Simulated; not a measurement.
BN:
```
BN
1.0
    2.60979     0.00000     0.00000
   -1.30490     2.26015     0.00000
    0.00000     0.00000     5.82929
B N
3 3
Direct
  0.50000   0.00000   0.50000
  0.00000   0.50000   0.16667
  0.50000   0.50000   0.83333
  0.50000   0.00000   0.00000
  0.00000   0.50000   0.66667
  0.50000   0.50000   0.33333
```

Relaxed with PBE. Special points in fractions of this cell's reciprocal vectors: Γ (0.000, 0.000, 0.000); M (0.500, 0.000, 0.000); K (0.333, 0.333, 0.000); A (0.000, 0.000, 0.500); L (0.500, 0.000, 0.500); H (0.333, 0.333, 0.500).

List the band energies nearest the valence-band maximum at these points for the unnamed program at the PBE level (PAW).

In eV from the valence-band maximum; about four levels below and three above (degenerate sets whole), none deeper than 8.9 eV; points with the same levels are listed once.

| k | below | above |
|---|---|---|
| Γ | -1.01 -1.01 -0.70 0.00 | 6.66 6.66 7.79 7.79 |
| M | -3.52 -3.46 -3.19 -2.50 | 3.70 4.16 6.32 |
| K | -6.62 -6.62 -4.16 -2.66 -2.66 | 6.29 6.29 7.22 |
| A | -0.94 -0.87 -0.87 -0.78 | 5.83 7.41 8.24 8.24 |
| L | -4.14 -3.66 -2.58 -2.42 | 4.90 5.44 6.75 |
| H | -5.37 -5.37 -3.92 -2.46 | 6.40 8.32 8.32 |

Space group P6_222. The cell is a constructed one: a structure type filled with these elements; neither database checked (COD, Materials Project) lists it. It is none of the well-known wurtzite, layered hexagonal and zincblende forms of BN (space group No. 186, 194 and 216). The PBE relaxation kept the symmetry of its start; whether a distortion lowers the energy is not shown. Each atom has four neighbours of the other element, so the crystal is a three-dimensional covalent network, not one of separate chains.

Potentials: the later of the program's two PAW sets.
